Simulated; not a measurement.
Input for the program (plane-wave DFT, PAW):

```yaml
crystal:
  lattice:
    - [4.4008743823, 0.0, 0.0]
    - [0.0, 4.4008743823, 0.0]
    - [0.0, 0.0, 4.4008743823]
  atoms:
    - { symbol: Sr, position: [0.0, 0.0, 0.0] }
    - { symbol: Al, position: [0.0, 0.5, 0.5] }
    - { symbol: Al, position: [0.5, 0.0, 0.5] }
    - { symbol: Al, position: [0.5, 0.5, 0.0] }
basis:
  ecutwfc: 420
kpoints:
  mp_grid: { grid: [10, 10, 10] }
hamiltonian:
  xc: pbesol
scf:
  occupations: { method: gaussian, width: 0.1 }
output:
  forces: true
  stress: true
  eigenvalues: true
  populations: true
```

Launched with
```bash
dft run input.yaml --threads 1 --pin off --max-ram 1331MiB --backend cpu --events-out ev --progress --plain --runs-dir out
```

Method: DFT PBEsol, scalar-relativistic, plane waves, PAW.

From the run's log, abridged (iterations and final results):

```
SCF iter   1: F=—  HF=-5065.922693 eV  |F-HF|=—  |Δ(HF+E_count)|=         —  Δρ=2.34e-3  dr2=7.71e-3  ethr=1.77e-3  ⟨swp⟩=7.0  Hψ=5844  notcnv=0
SCF iter   2: F=—  HF=-5065.921554 eV  |F-HF|=—  |Δ(HF+E_count)|=   1.14e-3  Δρ=1.48e-3  dr2=4.01e-3  ethr=4.06e-5  ⟨swp⟩=2.1  Hψ=1482  notcnv=0  defer=1
SCF iter   3: F=—  HF=-5065.920428 eV  |F-HF|=—  |Δ(HF+E_count)|=   1.13e-3  Δρ=2.10e-4  dr2=4.13e-5  ethr=2.11e-5  ⟨swp⟩=2.0  Hψ=1075  notcnv=0  defer=1
SCF iter   4: F=—  HF=-5065.920339 eV  |F-HF|=—  |Δ(HF+E_count)|=   8.84e-5  Δρ=9.00e-5  dr2=6.57e-6  ethr=2.17e-7  ⟨swp⟩=2.3  Hψ=1064  notcnv=0  defer=1
SCF iter   5: F=—  HF=-5065.920338 eV  |F-HF|=—  |Δ(HF+E_count)|=   1.37e-6  Δρ=1.39e-5  dr2=3.41e-7  ethr=3.46e-8  ⟨swp⟩=2.2  Hψ=1260  notcnv=0  defer=1
SCF iter   6: F=-5065.920338 eV  HF=-5065.920338 eV  |F-HF|=6.01e-9  |Δ(HF+E_count)|=   1.11e-7  Δρ=2.65e-6  dr2=1.09e-8  ethr=5.26e-10  ⟨swp⟩=7.5  Hψ=4467  notcnv=0
SCF 1 converged in 6 iterations: F = -5065.920338 eV  dr2 = 1.09e-8
SCF converged after 6 iterations
Free energy (F): -5065.920338 eV
Harris-Foulkes:  -5065.920338 eV  (|F-HF|=6.01e-9)
Internal energy: -5065.912345 eV  (E = F + TS)
E sigma→0 (E₀):  -5065.916341 eV
Entropy (-TS):   -0.007993 eV (-1.998 meV/atom)
Fermi energy:    7.440994 eV
--- Per-component energies (eV) ---
  E_band       = -59.226856
  E_kinetic    = 313.249174
  E_local      = -701.401575  (includes V_loc(G=0)·N_el)
  E_nonlocal   = 234.759140
  E_hartree    = 197.094764
  E_xc         = -288.988388
  E_vxc        = -247.981420  (∫ρ·V_xc dr)
  E_paw        = -4008.303896  (= ΣΔE_a)
  E_vpaw       = -52.043444  (= ΣTr[D̂ρ^β])
  E_aug_tail   = -0.000008  (compensation charges beyond the density's cutoff)
  E_ewald      = -812.513320
  E_core_change = 0.191764  (= ΣΔE_core)
  E_smearing   = -0.007993  (= −TS)
--- Forces (eV/Å), atoms counted from 1 ---
  atom   1  Sr     0.00000000     0.00000000     0.00000000
  atom   2  Al     0.00000000     0.00000000     0.00000000
  atom   3  Al     0.00000000     0.00000000     0.00000000
  atom   4  Al     0.00000000     0.00000000     0.00000000
--- Stress (GPa, compression-positive) ---
        0.651812       0.000000       0.000000
        0.000000       0.651812       0.000000
        0.000000       0.000000       0.651812
  P = ⅓ Tr σ = 0.6518 GPa (6.518 kbar)
--- Band table (eV; the first three rows and the last of 56) ---
  k-point 0: bands = ["-26.5914", "-8.8332", "-8.8332", "-8.8332", "-0.9715", "5.1741", "5.1741", "6.5349", "6.5349", "6.5349", "9.8359", "10.6084", "10.6084", "10.6084"]
  k-point 1: bands = ["-26.5909", "-8.8514", "-8.8315", "-8.8315", "-0.8782", "4.7135", "5.2486", "6.5288", "6.5288", "6.8546", "10.1681", "10.1985", "10.1985", "10.6605"]
  k-point 2: bands = ["-26.5896", "-8.8984", "-8.8273", "-8.8273", "-0.6052", "3.8400", "5.4712", "6.5069", "6.5069", "7.4497", "9.6853", "9.6853", "9.8198", "10.8092"]
  k-point 55: bands = ["-26.5764", "-8.9466", "-8.9466", "-8.9466", "3.0956", "3.0956", "3.0956", "3.9679", "6.0762", "6.0762", "6.0762", "10.2084", "13.1836", "13.1836"]
--- Löwdin populations: 4 sites ---
  site symbol q [e]
     0     Sr      8.2178
     1     Al      3.4587
     2     Al      3.4587
     3     Al      3.4587
  spilling = 0.021381 (of n_electrons = 19.000000)
```

The calculation finished and met its thresholds.

Cost: the PBEsol single point behind this (4 atoms in its input) took 10 s of wall time on one thread (processor not recorded). The program was a development build.
